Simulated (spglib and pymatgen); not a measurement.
Simulated powder pattern, Co Kα, λ = 1.79026 Å (kinematic, ideal powder, no thermal factors, no anomalous dispersion; the 14 strongest lines at most, above 1 %, up to 2θ = 90°):

| 2θ (°) | I/Imax (%) |
|---|---|
| 29.80 | 1.6 |
| 46.10 | 100 |
| 48.42 | 22 |
| 56.29 | 28 |
| 77.37 | 22 |
| 83.68 | 9.1 |
| 88.82 | 16 |

**Question.** Pick the candidate that matches the pattern.
A. NbGa3, I4/mmm (No. 139), a = b = 3.7954 Å, c = 8.7307 Å, α = β = γ = 90.00°
B. GaAs, F-43m (No. 216), a = b = c = 5.7502 Å, α = β = γ = 90.00°
C. NbAs, I4₁md (No. 109), a = b = 3.4665 Å, c = 11.8101 Å, α = β = γ = 90.00°
D. Nb2O5, C2/m (No. 12), a = 13.0075 Å, b = 3.8588 Å, c = 4.0186 Å, α = γ = 90.00°, β = 90.84°

**Answer.** A, NbGa3, I4/mmm (No. 139), a = b = 3.7954 Å, c = 8.7307 Å, α = β = γ = 90.00°

Other candidates: GaAs, DFT-relaxed, Materials Project mp-2534; Nb2O5, DFT-relaxed, Materials Project mp-1595; NbAs, DFT-relaxed, Materials Project mp-2059.

The structure is the DFT-relaxed one (GGA, GGA+U or r2SCAN) of Materials Project entry mp-1973. (spglib and pymatgen; tolerance 0.01 Å.)
